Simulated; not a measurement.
The cell comes from COD entry 1539035, which wasn't checked; take it as a given geometry. The listed cell was then made from it by scaling, straining or moving an atom.

ZrRh₃: DFT, PBEsol, all-electron PAW with datasets made for the crystal, scalar-relativistic. What sets it apart from a plain run of this crystal: equal xy, yz and zx engineering shear strains of -1 %.

Command: `dft run input.yaml --threads 1 --pin off --max-ram 4096MiB --backend cpu --events-out ev --progress --plain --runs-dir out` The run took 29 s on 1 thread of Intel(R) Xeon(R) 6975P-C (Granite Rapids), with other jobs on the host, peak memory 1 GiB.

```yaml
crystal:
  lattice:
    - [3.92, -0.0196, -0.0196]
    - [-0.0196, 3.92, -0.0196]
    - [-0.0196, -0.0196, 3.92]
  atoms:
    - { symbol: Zr, position: [0.0, 0.0, 0.0] }
    - { symbol: Rh, position: [0.0, 0.5, 0.5] }
    - { symbol: Rh, position: [0.5, 0.0, 0.5] }
    - { symbol: Rh, position: [0.5, 0.5, 0.0] }
kpoints:
  mp_grid: { grid: [9, 9, 9] }
scf:
  occupations: { method: fermi_dirac, width: 0.08 }
hamiltonian:
  xc: pbesol
  pseudopotentials: { kind: all_electron, datasets: crystal }
output:
  forces: true
  stress: true
  eigenvalues: true
  efg: { contact_densities: true }
```

Output (standing set-up lines are left out):

```
Crystal: 4 atoms, lattice volume = 60.232 Å³
Symmetry: 12 space group operations
Space group: R-3m (ITA 166), of the structure as read, at distance tolerance 3.9e-5 Å
k-points: 85 of 729
iter 1 solved again at ethr=2.54e-2 eV; its pass at ethr=1.00e-1 eV (dr2=1.60e1 eV) is discarded
SCF iter   1: F=—  HF=-488246.977248 eV  |F-HF|=—  |Δ(HF+E_count)|=         —  Δρ=1.53e-1  dr2=1.67e1  ethr=2.54e-2  ⟨swp⟩=2.0  Hψ=16885  notcnv=0
preconditioner: auto → Kerker (q_TF=auto, 2.749 Å⁻¹)  [metal: Δε(μ)=0.017 eV  Ē_g=10.752 eV  σ=0.080 eV  W_gap=0.05  n_scr=18 (ndim 8)  ℏωp=29.1 eV  f_vac=0.000  D(μ)=3.05/eV (n_scr^D=26)]
iter 2 solved again at ethr=1.62e-3 eV; its pass at ethr=2.54e-2 eV (dr2=1.02e0 eV) is discarded
SCF iter   2: F=—  HF=-488244.618913 eV  |F-HF|=—  |Δ(HF+E_count)|=    2.36e0  Δρ=4.20e-2  dr2=1.01e0  ethr=1.62e-3  ⟨swp⟩=2.6  Hψ=13966  notcnv=0  defer=2
SCF iter   3: F=—  HF=-488244.124163 eV  |F-HF|=—  |Δ(HF+E_count)|=   4.95e-1  Δρ=1.95e-2  dr2=2.35e-1  ethr=1.61e-3  ⟨swp⟩=2.0  Hψ=6940  notcnv=0  defer=1
SCF iter   4: F=—  HF=-488244.257152 eV  |F-HF|=—  |Δ(HF+E_count)|=   1.33e-1  Δρ=2.29e-2  dr2=4.51e-1  ethr=3.73e-4  ⟨swp⟩=3.0  Hψ=9340  notcnv=0
SCF iter   5: F=—  HF=-488244.247813 eV  |F-HF|=—  |Δ(HF+E_count)|=   9.34e-3  Δρ=2.43e-3  dr2=2.10e-3  ethr=3.73e-4  ⟨swp⟩=3.0  Hψ=7425  notcnv=0
SCF iter   6: F=—  HF=-488244.254660 eV  |F-HF|=—  |Δ(HF+E_count)|=   6.85e-3  Δρ=2.05e-3  dr2=3.80e-3  ethr=3.33e-6  ⟨swp⟩=3.0  Hψ=7655  notcnv=0
SCF iter   7: F=—  HF=-488244.254321 eV  |F-HF|=—  |Δ(HF+E_count)|=   3.39e-4  Δρ=4.37e-4  dr2=1.04e-4  ethr=3.33e-6  ⟨swp⟩=2.2  Hψ=7270  notcnv=0
SCF iter   8: F=—  HF=-488244.254296 eV  |F-HF|=—  |Δ(HF+E_count)|=   2.57e-5  Δρ=1.62e-4  dr2=1.96e-5  ethr=1.65e-7  ⟨swp⟩=3.0  Hψ=6860  notcnv=0
SCF iter   9: F=—  HF=-488244.254293 eV  |F-HF|=—  |Δ(HF+E_count)|=   3.00e-6  Δρ=4.47e-5  dr2=1.24e-6  ethr=3.11e-8  ⟨swp⟩=3.0  Hψ=6590  notcnv=0
SCF iter  10: F=—  HF=-488244.254293 eV  |F-HF|=—  |Δ(HF+E_count)|=   2.76e-8  Δρ=3.84e-5  dr2=1.22e-6  ethr=1.97e-9  ⟨swp⟩=2.3  Hψ=6299  notcnv=0
SCF iter  11: F=-488244.254293 eV  HF=-488244.254293 eV  |F-HF|=1.15e-8  |Δ(HF+E_count)|=   1.81e-7  Δρ=3.65e-6  dr2=1.54e-8  ethr=1.94e-9  ⟨swp⟩=2.1  Hψ=6263  notcnv=0
SCF 1 converged in 11 iterations: F = -488244.254303 eV  dr2 = 1.54e-8
  Residual-converged pass: ⟨swp⟩=3.2  Hψ=8273  notcnv=0  max |occ|·‖R‖ = 6.6e-6 eV (tolerance 6.7e-6 eV)  dr2=1.37e-8  dr2_onsite=2.52e-9  max |Δocc| = 1.9e-10
  greatest PAW one-centre occupation: 1.000 electrons in one spin orbital (limit 2), on the Rh atom at site 2 (counted from 0), in its partial waves of l = 1
SCF converged after 11 iterations
Free energy (F): -488244.254303 eV
Harris-Foulkes:  -488244.254303 eV  (|F-HF|=1.15e-8)
Internal energy: -488244.182201 eV  (E = F + TS)
E sigma→0 (E₀):  -488244.218252 eV
Entropy (-TS):   -0.072103 eV (-18.026 meV/atom)
Past the cutoff: the bands carry plane waves up to 1.75 times it, of which those up to 1.5 times it add -0.000541 eV an atom, each by itself; the spheres take 0.000368 eV an atom off the energy for waves past 1.75 times it
By the cutoff:   a pressure is off by up to 0.009 GPa (1.2 times the spheres' own share and the shells' term, over an atom's volume, and 0.004 GPa: a bound that held against runs at twice the plane waves)
Past the cutoffs: a stress includes 0.0003 GPa for waves and charges beyond them, in addition to the slope of what the spheres take
In the spheres:  the bands' charges fall short by 1.2e-6 e at most (sound up to 1e-3)
Fermi energy:    22.510987 eV
--- Per-component energies (eV) ---
  The terms above E_closure are by the made datasets' own strengths, without shells solved beside the bands.
--- Forces (eV/Å), atoms counted from 1 ---
  atom   1  Zr    -0.00000000     0.00000000     0.00000000
  atom   2  Rh    -0.00000000    -0.00000000    -0.00000000
  atom   3  Rh    -0.00000000    -0.00000000     0.00000000
  atom   4  Rh     0.00000000    -0.00000000     0.00000000
  max |Σ_I F_I| component: 5.78e-30 eV/Å
--- Stress (GPa, compression-positive) ---
       -2.570596       1.550367       1.550367
        1.550367      -2.570596       1.550367
        1.550367       1.550367      -2.570596
  P = ⅓ Tr σ = -2.5706 GPa (-25.706 kbar)
--- PAW observables at the nuclei: V_zz in 10²¹ V/m², potentials from the cell's mean, atoms counted from 1 ---
  atom   1  Zr V_zz =    -0.234513   η = 0.0000   by run symmetry: allowed
            electrostatic potential = -5933.691739 V   contact ρ = 489793.884851 e/Å³
  atom   2  Rh V_zz =    -3.930812   η = 0.2658   by run symmetry: allowed
            electrostatic potential = -7026.287606 V   contact ρ = 788708.530407 e/Å³
  atom   3  Rh V_zz =    -3.930812   η = 0.2658   by run symmetry: allowed
            electrostatic potential = -7026.287607 V   contact ρ = 788708.530411 e/Å³
  atom   4  Rh V_zz =    -3.930812   η = 0.2658   by run symmetry: allowed
            electrostatic potential = -7026.287607 V   contact ρ = 788708.530412 e/Å³
--- Band table (eV; the first three rows and the last of 85) ---
  k-point 0: bands = ["-55.6596", "-55.5818", "-55.5818", "-25.7363", "-23.7333", "-23.7333", "-23.7196", "-23.5168", "-23.5139", "-23.5139", "-23.3523", "-23.3523", "-23.3449", "-3.8337", "-3.8278", "-3.8278", "15.4977", "17.0271", "17.0271", "17.3211", "17.5667", "17.5667", "17.5698", "20.3500", "20.3500", "20.5284", "22.2467", "22.2467", "23.1306", "23.6016", "23.6016", "23.6193", "26.2942", "26.2942", "26.3320", "26.3408", "26.3408"]
  k-point 1: bands = ["-55.6575", "-55.5839", "-55.5818", "-25.7393", "-23.7270", "-23.7226", "-23.7106", "-23.5179", "-23.5164", "-23.5148", "-23.3608", "-23.3573", "-23.3508", "-3.8455", "-3.8334", "-3.8304", "15.6654", "17.1365", "17.1496", "17.4187", "17.6329", "17.6763", "17.6787", "20.2825", "20.4223", "20.5626", "22.1324", "22.2632", "23.0055", "23.1636", "23.1739", "23.6076", "25.3164", "26.0700", "26.0888", "26.2145", "26.6894"]
  k-point 2: bands = ["-55.6516", "-55.5897", "-55.5817", "-25.7466", "-23.7098", "-23.6996", "-23.6783", "-23.5242", "-23.5219", "-23.5169", "-23.3891", "-23.3703", "-23.3627", "-3.8825", "-3.8403", "-3.8369", "16.1444", "17.4246", "17.4959", "17.6944", "17.8228", "17.9999", "18.0036", "20.0190", "20.6176", "20.7273", "21.8188", "22.2375", "22.2468", "22.2880", "22.6782", "23.6077", "23.9227", "25.4385", "25.4677", "25.8895", "26.4914"]
  k-point 84: bands = ["-55.6104", "-55.6082", "-55.6035", "-25.7301", "-23.8105", "-23.7134", "-23.7078", "-23.7051", "-23.3984", "-23.3955", "-23.3846", "-23.3512", "-23.3493", "-3.8884", "-3.8852", "-3.8826", "17.3027", "17.3549", "17.3641", "17.7350", "19.7062", "19.8101", "19.9226", "20.3118", "20.4289", "20.6002", "20.8500", "20.8520", "22.6779", "22.7431", "22.8488", "23.2345", "23.8974", "24.4083", "24.5556", "25.7179", "25.8362"]
```

Spin polarisation is left out, and whether a magnetic state lies lower isn't shown here.
